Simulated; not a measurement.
Cs₂WO₂F₄ in space group C2/m (No. 12; Cs on 4i, W on 2a, O on 4i, F on 8j) under volume change, r²SCAN in a plane-wave PAW code, shape and atoms relaxed at each volume.

```json
[
 {"V (Å³/atom)": "17.405", "E − E(relaxed) (meV/atom)": "14.7", "P (GPa)": "3.07", "gap on the k-mesh (eV)": "2.81"},
 {"V (Å³/atom)": "17.979", "E − E(relaxed) (meV/atom)": "6.0", "P (GPa)": "1.84", "gap on the k-mesh (eV)": "2.82"},
 {"V (Å³/atom)": "18.553", "E − E(relaxed) (meV/atom)": "1.4", "P (GPa)": "0.81", "gap on the k-mesh (eV)": "2.83"},
 {"V (Å³/atom)": "19.127", "E − E(relaxed) (meV/atom)": "0.0", "P (GPa)": "0.00", "gap on the k-mesh (eV)": "2.84"},
 {"V (Å³/atom)": "19.700", "E − E(relaxed) (meV/atom)": "1.2", "P (GPa)": "-0.64", "gap on the k-mesh (eV)": "2.85"},
 {"V (Å³/atom)": "20.274", "E − E(relaxed) (meV/atom)": "4.4", "P (GPa)": "-1.14", "gap on the k-mesh (eV)": "2.86"},
 {"V (Å³/atom)": "20.848", "E − E(relaxed) (meV/atom)": "9.0", "P (GPa)": "-1.45", "gap on the k-mesh (eV)": "2.87"}
]
```

Question: What does a third-order Birch–Murnaghan fit give for V₀, B₀ and B′?

Answer: V₀ = 19.12 Å³/atom, B₀ = 23.5 GPa, B′ = 7.2.

Question: How does the gap respond to pressure near equilibrium?

Answer: dE_g/d ln V ≈ 0.3 eV, so dE_g/dP = −(dE_g/d ln V)/B₀ ≈ -14 meV/GPa (for the gap sampled on this mesh).

The first step of the workflow began from a Materials Project structure, measured or hypothetical; the Crystallography Open Database copy checked does not list it. Its standing as an ambient phase is unchecked. The r²SCAN relaxation kept the symmetry of its start; its stability against distortions is not shown here. The run is not spin-polarised. No Hubbard U is applied. Scalar-relativistic: spin–orbit coupling is off unless named, which matters more the heavier the elements.

Potentials: the later of the program's two PAW sets.
